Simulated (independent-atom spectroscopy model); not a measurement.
Calculated: angle-resolved photoelectron peak ratio of a uniform film on a substrate, with effective attenuation lengths from TPP-2M inelastic mean free paths (nominal band gaps) corrected for elastic scattering by the single-scattering albedo, Dirac-Hartree-Slater cross sections, magic-angle geometry in the dipole approximation. Angles are from the surface normal. Film Hf (11.91 g/cm³) on SiO₂ (2.2 g/cm³), photon energy 1486.7 eV, peaks Hf 4d5/2 (film) and O 1s (substrate).

Attenuation lengths: 1.93 nm for the film peak in the film, 1.53 nm for the substrate peak in the film and 2.59 nm in the substrate.

Problem. The model is R = R∞·[1 − exp(−d/(L_f cos θ))]/exp(−d/(L_s cos θ)), with L_f and L_s the lengths of the film and substrate peaks in the film, and R∞ = 2.055 the ratio of the two bulk signals. How thick is the film?

```tsv
emission angle (°)	film/substrate ratio
0	1.83
10	1.87
20	2.01
30	2.27
40	2.75
45	3.14
50	3.69
55	4.53
```

Solution. d = 1.1 nm. At normal emission 1 − exp(−d/L_f) = 0.435 and exp(−d/L_s) = 0.488, which gives R ≈ 1.83.
